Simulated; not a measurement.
One crystal and one scan (frozen-phonon scan) at two levels, PBE (plane waves to 420 eV, PAW, scalar-relativistic) and LDA (plane waves to 420 eV, PAW, scalar-relativistic), each from its own relaxed cell and on its own mesh. The cell shown is that of PBE.

Relaxed CaTiO3 (cubic perovskite):

```
CaTiO3
1.0
    7.76479     0.00000     0.00000
    3.88239     3.88239     0.00000
    0.00000     0.00000     3.88239
Ca Ti O
2 2 6
Direct
  0.00000   0.00000   0.00000
  0.50000   0.00000   0.00000
  0.00000   0.50000   0.50000
  0.50000   0.50000   0.50000
  0.75000   0.50000   0.50000
  0.25000   0.50000   0.50000
  0.00000   0.50000   0.00000
  0.50000   0.50000   0.00000
  0.25000   0.00000   0.50000
  0.75000   0.00000   0.50000
```

The atoms are displaced by Q × the pattern below (from a DFPT mode at M = (0.5, 0.5, 0.0), largest move 1; Q in Å), at fixed cell. (q is in reciprocal vectors of the primitive cell; the cell shown is doubled to hold the pattern.)

```tsv
atom	x	y	z
O5	0.000	1.000	0.000
O6	0.000	-1.000	0.000
O9	-1.000	0.000	0.000
O10	1.000	0.000	0.000
```

Atoms not listed stay in place.

CaTiO3 is run without spin polarisation. CaTiO3 was relaxed with its symmetry unable to fall. The PAW data are the program's earlier set. This is a high-temperature form of CaTiO3. Percentages come from the unrounded values. Both scans cover Q from -0.660 to 0.660 Å.

Results of PBE:

- Lattice constant a (Å): 3.882
- Energy at Q = 0.660 Å (meV/cell): 311
- Depth of the well (fit) (meV/cell): 347
- Harmonic wavenumber from the curvature (finite differences) (cm⁻¹ (negative: imaginary)): -189
- Space group of the distorted cell: P4/mbm (No. 127), lowered from Pm-3m
- Symmetry of the curve: even: the same for both signs
- Shape of the curve: a double well: the undisplaced structure is a maximum between two minima

What does LDA give for the same quantities?


```
quantity                                                                                    LDA        PBE − LDA
----------------------------------------------------------------------------------------  -----  ---------------
Lattice constant a (Å)                                                                    3.804  +0.078 (+2.1 %)
Energy at Q = 0.660 Å (meV/cell)                                                            248      +63 (+25 %)
Depth of the well (fit) (meV/cell)                                                          445      -98 (-22 %)
Harmonic wavenumber from the curvature (finite differences) (cm⁻¹ (negative: imaginary))   -209       +20 (+9 %)
```

PBE gives the higher value for: lattice constant a; energy at Q = 0.660 Å; harmonic wavenumber from the curvature. PBE gives the lower value for: depth of the well. Both give the same space group of the distorted cell: P4/mbm (No. 127), lowered from Pm-3m.

(For displaced atoms, the force is minus the slope of the energy, and its curvature is a force constant, which sets phonon frequencies.)
